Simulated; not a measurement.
A run. Input:

Input:
```yaml
crystal:
  lattice:
    - [3.7808350129, 0.0, 0.0]
    - [0.0, 3.7808350129, 0.0]
    - [0.0, 0.0, 3.7808350129]
  atoms:
    - { symbol: Cu, position: [0.0, 0.5, 0.5] }
    - { symbol: Cu, position: [0.5, 0.5, 0.0] }
    - { symbol: Cu, position: [0.5, 0.0, 0.5] }
    - { symbol: Au, position: [0.0, 0.0, 0.0] }
kpoints:
  mp_grid: { grid: [11, 11, 11] }
  band_path:
    path:
      - [[0.0, 0.0, 0.0], [0.0, 0.5, 0.0], [0.5, 0.5, 0.0], [0.0, 0.0, 0.0], [0.5, 0.5, 0.5], [0.0, 0.5, 0.0]]  # Γ-X-M-Γ-R-X
      - [[0.5, 0.5, 0.5], [0.5, 0.5, 0.0]]  # R-M
    npoints: 18
basis: { xc_grid: 2 }
hamiltonian:
  xc: pbe
  pseudopotentials: { kind: paw }
scf:
  n_extra_bands: 8
  convergence: { dr2_threshold: 0.0000000001 }
  occupations: { method: gaussian, width: 0.1 }
checkpoint: { write: metal.run }
output:
  forces: true
  stress: true
  eigenvalues: true
  cutoff_correction: 700 eV
  dos:
    e_range: [-15.0, 12.0]
    de: 0.05
    nscf_kmesh: { grid: [16, 16, 16] }
    projected: { site_lists: { cell: [Au, Cu] } }
```

Output (shortened):

```
Pseudopotential: Cu, paw, valence charge 19
Pseudopotential: Au, paw, valence charge 19
Functional definition: PBE
Crystal: 4 atoms, lattice volume = 54.046 Å³
Basis set: ecut = 420 eV, 1021 PW (Γ), exchange–correlation on 54×54×54 points (8 copies of the dense FFT grid, shifted against one another)
Bands: 46, of which v1, the nominal top of the filled ones, is band 38 counted from 1 (37 counted from 0)
Symmetry: 48 space group operations
Space group: Pm-3m (ITA 221), of the structure as read, at distance tolerance 3.8e-5 Å
k-points: 56 of 1331
SCF iter   1: F=—  HF=-33025.017738 eV  |F-HF|=—  |Δ(HF+E_count)|=         —  Δρ=1.41e-3  dr2=7.74e-4  ethr=1.77e-3  ⟨swp⟩=5.6  Hψ=8433  notcnv=0  defer=43
preconditioner: auto → Kerker (q_TF=auto, 2.888 Å⁻¹)
SCF iter   2: F=—  HF=-33025.018434 eV  |F-HF|=—  |Δ(HF+E_count)|=   6.96e-4  Δρ=7.72e-4  dr2=2.93e-4  ethr=1.02e-6  ⟨swp⟩=2.2  Hψ=5072  notcnv=0  defer=53
SCF iter   3: F=—  HF=-33025.018532 eV  |F-HF|=—  |Δ(HF+E_count)|=   9.79e-5  Δρ=3.81e-4  dr2=9.88e-5  ethr=3.86e-7  ⟨swp⟩=2.3  Hψ=3604  notcnv=0  defer=53
SCF iter   4: F=—  HF=-33025.018508 eV  |F-HF|=—  |Δ(HF+E_count)|=   2.41e-5  Δρ=1.34e-4  dr2=1.26e-5  ethr=1.30e-7  ⟨swp⟩=2.0  Hψ=3326  notcnv=0  defer=53
SCF iter   5: F=—  HF=-33025.018502 eV  |F-HF|=—  |Δ(HF+E_count)|=   6.50e-6  Δρ=3.95e-5  dr2=1.33e-6  ethr=1.65e-8  ⟨swp⟩=2.1  Hψ=3501  notcnv=0  defer=53
SCF iter   6: F=—  HF=-33025.018499 eV  |F-HF|=—  |Δ(HF+E_count)|=   2.37e-6  Δρ=1.46e-5  dr2=1.00e-7  ethr=1.75e-9  ⟨swp⟩=2.0  Hψ=3529  notcnv=0  defer=53
SCF iter   7: F=—  HF=-33025.018499 eV  |F-HF|=—  |Δ(HF+E_count)|=   3.00e-8  Δρ=7.35e-6  dr2=1.94e-8  ethr=1.32e-10  ⟨swp⟩=2.0  Hψ=3574  notcnv=0  defer=53
SCF iter   8: F=—  HF=-33025.018499 eV  |F-HF|=—  |Δ(HF+E_count)|=   2.21e-9  Δρ=6.21e-7  dr2=9.91e-11  ethr=1.00e-12  ⟨swp⟩=8.1  Hψ=13429  notcnv=0
SCF iter   9: F=-33025.018499 eV  HF=-33025.018499 eV  |F-HF|=3.64e-11  |Δ(HF+E_count)|=  7.28e-12  Δρ=3.67e-7  dr2=6.59e-11  ethr=1.00e-12  ⟨swp⟩=4.0  Hψ=8993  notcnv=0
SCF 1 converged in 9 iterations: F = -33025.018499 eV  dr2 = 6.59e-11
NSCF: frozen V_eff on 110 k-points
NSCF: frozen V_eff on 165 k-points
SCF converged after 9 iterations
Free energy (F): -33025.018499 eV
Harris-Foulkes:  -33025.018499 eV  (|F-HF|=3.64e-11)
Internal energy: -33025.012131 eV  (E = F + TS)
E sigma→0 (E₀):  -33025.015315 eV
Entropy (-TS):   -0.006369 eV (-1.592 meV/atom)
Estimated correction to a cutoff of 700 eV: -0.011567 eV
Fermi energy:    17.475122 eV
--- Per-component energies (eV) ---
  E_band       = -1303.020170
  E_kinetic    = 1503.028572
  E_local      = -14241.270258  (includes V_loc(G=0)·N_el)
  E_nonlocal   = 1251.028270
  E_hartree    = 6267.724598
  E_xc         = -495.671006
  E_vxc        = -620.620666  (∫ρ·V_xc dr)
  E_paw        = -14702.395992  (= ΣΔE_a)
  E_vpaw       = -1730.636591  (= ΣTr[D̂ρ^β])
  E_aug_tail   = 0.002166  (compensation charges beyond the density's cutoff)
  E_ewald      = -12607.458481
  E_smearing   = -0.006369  (= −TS)
  E_closure    =  0.000000  (closes the sum)
  Σ components = -33025.018499   (vs F -33025.018499, Δ=0.00e0)
  [band-id]    e_kinetic+e_local+e_nonlocal+2·e_hartree+e_vxc+e_vpaw+e_augmentation_tail = -1303.019310   (vs E_band -1303.020170, Δ=8.60e-4)
--- Forces (eV/Å), atoms counted from 1 ---
  atom   1  Cu     0.00000000     0.00000000     0.00000000
  atom   2  Cu     0.00000000     0.00000000     0.00000000
  atom   3  Cu     0.00000000     0.00000000     0.00000000
  atom   4  Au     0.00000000     0.00000000     0.00000000
  max |Σ_I F_I| component: 0.0 eV/Å
--- Stress (GPa, compression-positive) ---
        0.002647       0.000000       0.000000
        0.000000       0.002647       0.000000
        0.000000       0.000000       0.002647
  P = ⅓ Tr σ = 0.0026 GPa (0.026 kbar)
--- Band table (eV; the first three rows and the last of 56) ---
  k-point 0: bands = ["-94.8965", "-94.8894", "-94.8894", "-88.4943", "-52.2953", "-52.2953", "-52.2953", "-52.2689", "-52.2689", "-52.2689", "-52.2525", "-52.2525", "-52.2525", "-39.9140", "-39.9140", "-39.9140", "7.9939", "11.2408", "11.2408", "12.0410", …
  k-point 1: bands = ["-94.8964", "-94.8895", "-94.8894", "-88.4942", "-52.2948", "-52.2948", "-52.2944", "-52.2691", "-52.2691", "-52.2690", "-52.2534", "-52.2529", "-52.2529", "-39.9143", "-39.9140", "-39.9140", "8.0918", "11.2771", "11.2871", "12.0605", …
  k-point 2: bands = ["-94.8960", "-94.8899", "-94.8894", "-88.4942", "-52.2934", "-52.2934", "-52.2919", "-52.2694", "-52.2694", "-52.2690", "-52.2559", "-52.2539", "-52.2539", "-39.9151", "-39.9140", "-39.9140", "8.3803", "11.3782", "11.4082", "12.1150", …
  k-point 55: bands = ["-94.8919", "-94.8917", "-94.8917", "-88.4942", "-52.3080", "-52.2899", "-52.2898", "-52.2898", "-52.2559", "-52.2559", "-52.2544", "-52.2544", "-52.2544", "-39.9166", "-39.9166", "-39.9166", "11.1792", "11.2067", "11.2067", "12.2919", …
```

Cost: roughly 20 core-seconds on shared cores.

The PBE relaxation kept the symmetry of its start. The run is not spin-polarised. Spin–orbit coupling is left out wherever it is not named.

Potentials: the later of the program's two PAW sets.

The program is a plane-wave DFT code.
